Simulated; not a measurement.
Al$_{3}$GaN$_{4}$:
```cif
data_Al3GaN4
_chemical_formula_sum 'Ga1 N4 Al3'
_space_group_name_H-M_alt 'P3m1'
_space_group_IT_number 156
_space_group_name_Hall 'P 3 -2"'
_cell_length_a 3.13003
_cell_length_b 3.13003
_cell_length_c 10.08187
_cell_angle_alpha 90.000
_cell_angle_beta 90.000
_cell_angle_gamma 120.000
loop_
_atom_site_label
_atom_site_type_symbol
_atom_site_symmetry_multiplicity
_atom_site_Wyckoff_symbol
_atom_site_fract_x
_atom_site_fract_y
_atom_site_fract_z
_atom_site_occupancy
Ga1 Ga 1 b 0.33333 0.66667 0.00566 1
N1 N 1 b 0.33333 0.66667 0.20052 1
Al1 Al 1 c 0.66667 0.33333 0.25788 1
N2 N 1 c 0.66667 0.33333 0.44644 1
Al2 Al 1 b 0.33333 0.66667 0.50476 1
N3 N 1 b 0.33333 0.66667 0.69320 1
Al3 Al 1 c 0.66667 0.33333 0.75127 1
N4 N 1 c 0.66667 0.33333 0.93981 1
```

Relaxed with PBEsol.

Decompose the optical modes at the zone centre into irreducible representations, and say which are infrared and Raman allowed.

Point group 3m: Γ_opt = 7A1 + 7E. Infrared: A1, E. Raman: A1, E.

Assign frequencies (DFPT, plane-wave PAW PBEsol; without the LO–TO term).

E 131, E 165, E 218, A1 276, A1 341, A1 488, E 573, A1 594, E 639, E 645, E 652, A1 703, A1 773, A1 806 cm⁻¹.

The start of the workflow was typed in or built on a structure type; neither database checked (COD, Materials Project) lists it. Whether it is the stable phase at ambient conditions was not checked. The cell was relaxed with PBEsol under the symmetry of its start; whether a distortion lowers the energy is not shown.

Potentials: the earlier of the program's two PAW sets. The files were generated under PBE; for other functionals the program regenerates the frozen cores, and for LDA and PBEsol the local potential too.
